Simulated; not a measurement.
An elastic tensor (GPa, Voigt order, standard axes) from PBEsol (plane waves, PAW):

```
1200  87.7  71.0   0.0   0.0   0.0
87.7  1200  71.0   0.0   0.0   0.0
71.0  71.0  1170   0.0   0.0   0.0
 0.0   0.0   0.0   554   0.0   0.0
 0.0   0.0   0.0   0.0   554   0.0
 0.0   0.0   0.0   0.0   0.0   557
```

Which compound is it?
A. AlV2C, P6_3/mmc (Al on 2c, V on 4f, C on 2a)
B. SiC, 6H polytype
C. C, P6_222 (C on 3c)
D. SiC, 4H polytype

C, C, P6_222 (C on 3c)

The start of the workflow was typed in or built on a structure type; neither database checked (COD, Materials Project) lists it. It is not the phase usual at ambient conditions (space group No. 194, 227). The PBEsol relaxation kept the symmetry of its start; phonons on a q-mesh show no instability.

Potentials: the earlier of the program's two PAW sets. The files were generated under PBE; for other functionals the program regenerates the frozen cores, and for LDA and PBEsol the local potential too.
